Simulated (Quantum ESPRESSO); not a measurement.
How field gradients follow strain in K₂NaYF₆ (Fm-3m)

```yaml
crystal:
  lattice:
    - [0.00000, 4.45829, 4.45829]
    - [4.45829, 0.00000, 4.45829]
    - [4.45829, 4.45829, 0.00000]
  atoms:
    - { symbol: K, position: [0.75000, 0.75000, 0.75000] }
    - { symbol: K, position: [0.25000, 0.25000, 0.25000] }
    - { symbol: Na, position: [0.50000, 0.50000, 0.50000] }
    - { symbol: Y, position: [0.00000, 0.00000, 0.00000] }
    - { symbol: F, position: [0.75560, 0.24440, 0.24440] }
    - { symbol: F, position: [0.24440, 0.75560, 0.75560] }
    - { symbol: F, position: [0.24440, 0.75560, 0.24440] }
    - { symbol: F, position: [0.75560, 0.24440, 0.75560] }
    - { symbol: F, position: [0.24440, 0.24440, 0.75560] }
    - { symbol: F, position: [0.75560, 0.75560, 0.24440] }
```
The cell comes from the Materials Project (a computed structure). It is K2NaYF6 in Fm-3m; whether this form has been observed was not checked. Stability against distortions was not tested. Forces on the atoms reach 0.17 eV/Å at this level. The run has no spin polarisation.

Isotropic strain: all lattice vectors are scaled together, so the volume changes by about three times as much; fractional positions kept.

Method: field gradients by a PBE PAW density (pw.x of a modified build of Quantum ESPRESSO, JTH datasets) with the all-electron reconstruction of Petrilli and co-workers, 30 Ha, k-mesh 5×5×5 through Γ. Values are those of the named site's first atom. Cores are frozen. Against all-electron runs on small test molecules, this scheme's |Vzz| missed by +10 % on K, −6 to +4 % (−29 % in KF) on F. Na, Y had no test against all-electron runs.

```
lattice scale factor  Vzz F (a.u.)
--------------------  ------------
0.98                        -0.030
1                            0.043
1.02                         0.111
```
